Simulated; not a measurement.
BaSi in space group Cmcm (No. 63; Ba on 4c, Si on 4c) under volume change, PBEsol in a plane-wave PAW code, shape and atoms relaxed at each volume.

```csv
V (Å³/atom),E − E(relaxed) (meV/atom),P (GPa)
27.335,31.4,4.01
28.236,13.3,2.48
29.137,3.2,1.15
30.038,0.0,0.00
30.940,2.8,-0.99
31.841,10.7,-1.78
32.742,22.5,-2.39
```

What does a third-order Birch–Murnaghan fit give for V₀, B₀ and B′?

V₀ = 30.04 Å³/atom, B₀ = 34.4 GPa, B′ = 4.6.

The workflow started from an entry of the Crystallography Open Database (COD). Its standing as an ambient phase is unchecked. The cell was relaxed with PBEsol under the symmetry of its start; its stability against distortions is not shown here. Spin–orbit coupling is left out wherever it is not named.

Potentials: the later of the program's two PAW sets.
